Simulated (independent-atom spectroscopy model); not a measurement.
# X-ray reflectivity of AlAs / SiC

Simulated: specular X-ray reflectivity by Parratt recursion with Névot-Croce roughness and Henke factors; no beam divergence or background; θ is the grazing angle of incidence, not 2θ. Photon energy 8047.8 eV; layers from the top.

```tsv
layer	density (g/cm³)	thickness (nm)	roughness of its top (nm)
AlAs	3.71	3.45	0.76
SiC	3.21	substrate	0.86
```

| θ (°) | log₁₀ R |
| --- | --- |
| 0.1 | -0.01 |
| 0.15 | -0.02 |
| 0.2 | -0.02 |
| 0.25 | -0.06 |
| 0.3 | -0.96 |
| 0.35 | -1.44 |
| 0.4 | -1.78 |
| 0.45 | -2.05 |
| 0.5 | -2.29 |
| 0.55 | -2.51 |
| 0.6 | -2.70 |
| 0.65 | -2.88 |
| 0.7 | -3.05 |
| 0.75 | -3.22 |
| 0.8 | -3.38 |
| 0.85 | -3.53 |
| 0.9 | -3.68 |
| 0.95 | -3.83 |
| 1 | -3.97 |
| 1.05 | -4.12 |
| 1.1 | -4.26 |
| 1.15 | -4.40 |
| 1.2 | -4.54 |
| 1.25 | -4.67 |
| 1.3 | -4.81 |
| 1.35 | -4.95 |
| 1.4 | -5.08 |
| 1.45 | -5.22 |
| 1.5 | -5.35 |
| 1.55 | -5.48 |
| 1.6 | -5.62 |
| 1.65 | -5.75 |
| 1.7 | -5.89 |
| 1.75 | -6.02 |
| 1.8 | -6.16 |
| 1.85 | -6.30 |
| 1.9 | -6.44 |
| 1.95 | -6.58 |
| 2 | -6.72 |
| 2.05 | -6.87 |
| 2.1 | -7.02 |
| 2.15 | -7.17 |
| 2.2 | -7.32 |
| 2.25 | -7.47 |
| 2.3 | -7.63 |
| 2.35 | -7.79 |
| 2.4 | -7.95 |
| 2.45 | -8.11 |
| 2.5 | -8.27 |
| 2.55 | -8.43 |

The reflectivity stays below one half from 0.3° on. Away from its ends the grid shows no minima deeper than 0.02 in log₁₀ R, and log₁₀ R is -8.4 at 2.55°.
